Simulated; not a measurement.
TiO$_{2}$ (space group C2/m)

```yaml
crystal:
  lattice:
    - [6.03074, -1.84910, 0.00000]
    - [6.03074, 1.84910, 0.00000]
    - [-1.88748, 0.00000, 6.19027]
  atoms:
    - { symbol: Ti, position: [0.80476, 0.80476, 0.71518] }
    - { symbol: Ti, position: [0.19524, 0.19524, 0.28482] }
    - { symbol: Ti, position: [0.10098, 0.10098, 0.70821] }
    - { symbol: Ti, position: [0.89902, 0.89902, 0.29179] }
    - { symbol: O, position: [0.05844, 0.05844, 0.37032] }
    - { symbol: O, position: [0.94156, 0.94156, 0.62968] }
    - { symbol: O, position: [0.63820, 0.63820, 0.70481] }
    - { symbol: O, position: [0.36180, 0.36180, 0.29519] }
    - { symbol: O, position: [0.13386, 0.13386, 0.00347] }
    - { symbol: O, position: [0.86614, 0.86614, 0.99653] }
    - { symbol: O, position: [0.73647, 0.73647, 0.34967] }
    - { symbol: O, position: [0.26353, 0.26353, 0.65033] }
```

A phonon eigenvector at Γ is frozen into this cell: atom i moves by Q times the vector below, so Q is the largest atomic displacement, in Å. The cell is held.

| atom | x | y | z |
|---|---|---|---|
| Ti1 | 0.000 | -0.397 | 0.000 |
| Ti2 | 0.000 | 0.397 | 0.000 |
| Ti3 | 0.000 | 0.019 | 0.000 |
| Ti4 | 0.000 | -0.019 | 0.000 |
| O5 | 0.000 | -1.000 | 0.000 |
| O6 | 0.000 | 1.000 | 0.000 |
| O7 | 0.000 | -0.152 | 0.000 |
| O8 | 0.000 | 0.152 | 0.000 |
| O9 | 0.000 | -0.277 | 0.000 |
| O10 | 0.000 | 0.277 | 0.000 |
| O11 | 0.000 | 0.116 | 0.000 |
| O12 | 0.000 | -0.116 | 0.000 |

These are LDA (plane waves to 420 eV, PAW, scalar-relativistic) values and carry that method's errors. k mesh 8×8×5 (Γ-centred), Fermi-Dirac smearing 0.05 eV. Energies are smeared free energies. This structure of TiO2 comes from the Materials Project and wasn't matched to a measured cell, so whether it has been observed is unchecked; the measured ambient cells at hand have space group No. 60 or 61 or 136 or 141. TiO2 is run without spin polarisation. TiO2 was relaxed with its symmetry unable to fall. The zero of ΔE is the undisplaced structure.

```
Q (Å)   ΔE (meV/cell)
------  -------------
-0.280            411
-0.187            170
-0.093             40
0.000               0
0.093              40
0.187             170
0.280             411
```

Which DFPT wavenumber at Γ belongs to this mode?
A. 555 cm⁻¹
B. 403 cm⁻¹
C. 614 cm⁻¹
D. 220 cm⁻¹

D, 220 cm⁻¹. The curvature of the scan gives 220 cm⁻¹

(A displaced cell: forces are minus the slopes of the energy, force constants its curvatures, and phonons follow from these.)
